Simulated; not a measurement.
All numbers are computed, without spin polarisation but where a row says otherwise.

```xyz
4
Lattice="2.3174 -4.0125 0.0000 2.3174 4.0125 0.0000 0.0000 0.0000 7.5962" Properties=species:S:1:pos:R:3 pbc="T T T"
Cd    2.3174   -2.6759    7.5982
Cd    2.3174    2.6759    3.8001
Te    2.3174    2.6741    6.6447
Te    2.3174   -2.6741    2.8466
```

The base run's other keys:
```yaml
kpoints:
  mp_grid: { grid: [6, 6, 2] }
hamiltonian:
  xc: hse06
scf:
  occupations: { method: fixed }
  n_extra_bands: 5
```

It takes 14 iterations with 2779 plane waves at 420 eV and 26 k points, and leaves a mean stress of +0.03 GPa. The gap over this mesh is 1.547 eV. It ran on 4 threads of Arm Neoverse N1, on a shared host.

Outcomes, with energy and stress as changes against the base:
```csv
setting,outcome,ΔF (meV/atom),Δ mean stress (GPa),gap on the mesh (eV),iterations,wall time
"PBE hybrid, exx coeff 0.35, omega 0.3 1/Å",converged,–,-0.1,1.685,17,2.4 min
"PBE hybrid, exx coeff 0.2, omega 0.1 1/Å",converged,–,+0.1,1.571,15,2 min
scf.n_extra_bands: 1,converged,0.0,0.0,1.547,15,120 s
```
A dash marks a value that wasn't obtained or can't be compared. Stress is positive in compression. The base took 2 min. The base's mesh is coarse for a hybrid, so its own values aren't converged.

- PBE hybrid, exx coeff 0.35, omega 0.3 1/Å. That is 35 % exact exchange, screened with ω = 0.3 1/Å, against HSE06's 25 % screened at 0.208 1/Å. The mean stress moves by -0.1 GPa and the gap on the mesh by +0.138 eV (to 1.685). Totals of different functionals aren't comparable.
- PBE hybrid, exx coeff 0.2, omega 0.1 1/Å. That is 20 % exact exchange, screened with ω = 0.1 1/Å, against HSE06's 25 % screened at 0.208 1/Å. The mean stress moves by +0.1 GPa and the gap on the mesh by +0.023 eV (to 1.571). Totals of different functionals aren't comparable. The program warns that on this mesh the truncation of the exchange isn't bounded, so part of the change can be an error of the mesh.

Within 1 meV an atom, 0.1 GPa and 0.005 eV of the base stay: scf.n_extra_bands: 1.

No spin-orbit coupling is included; it can move band edges with weight on the heavy atoms by tenths of an eV.

The program warns that its thresholds are loose for a hybrid's stress.

The meshes of the hybrids are coarse, so their gaps aren't converged to the digits shown.
